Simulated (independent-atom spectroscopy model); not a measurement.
## Ion backscattering of Li₂SnP₂O₇

Material: Li₂SnP₂O₇, density 3.246 g/cm³ (from a DFT-relaxed cell). Calculated for a thin film: kinematic factor at the mean atomic weight, Rutherford cross section in the laboratory frame with L'Ecuyer screening, area = atoms × cross section. Energy loss, isotope splitting and nuclear resonances are left out, resolution is ideal, and atoms about as light as the ion give no peak.

Conditions: 2 MeV ⁴He ions, scattering angle 170°.

```csv
energy (keV),assignment,relative intensity,kinematic factor,cross section (b/sr)
147,Li,0.33,0.0733,0.00533
725,O,15.9,0.3625,0.0741
1194,P,17.6,0.5970,0.286
1749,Sn,100.0,0.8747,3.25
```

Q: How do the shares of the listed intensity compare with the atomic fractions?

A: Sn: 74.7 % of the intensity, 8.3 % of the atoms; P: 13.1 % of the intensity, 16.7 % of the atoms; O: 11.9 % of the intensity, 58.3 % of the atoms; Li: 0.2 % of the intensity, 16.7 % of the atoms. The Rutherford cross section grows roughly as Z².
